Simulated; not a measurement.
NaCl:
```xyz
2
Lattice="0.0000 2.8478 2.8478 2.8478 0.0000 2.8478 2.8478 2.8478 0.0000" Properties=species:S:1:pos:R:3 pbc="T T T"
Cl     0.0000     0.0000     0.0000
Na     2.8478     2.8478     2.8478
```

This is the PBE-relaxed structure.

Problem. All from PBE (plane waves, PAW), unless another level is named. Predict the Born charges (a third of the trace).

Solution. Cl -1.11, Na +1.11 e.

Problem. And the Bader charges?

Solution. Cl -0.87, Na +0.87 e.

Problem. And the electronic dielectric constant ε∞ (DFPT)?

Solution. 2.48.

Problem. And the static dielectric constant ε0 (ions relaxed, cell fixed)?

Solution. 6.57.

Space group Fm-3m (rock salt). The cell was relaxed with PBE under the symmetry of its start; phonons on a q-mesh show no instability.

Potentials: the later of the program's two PAW sets.
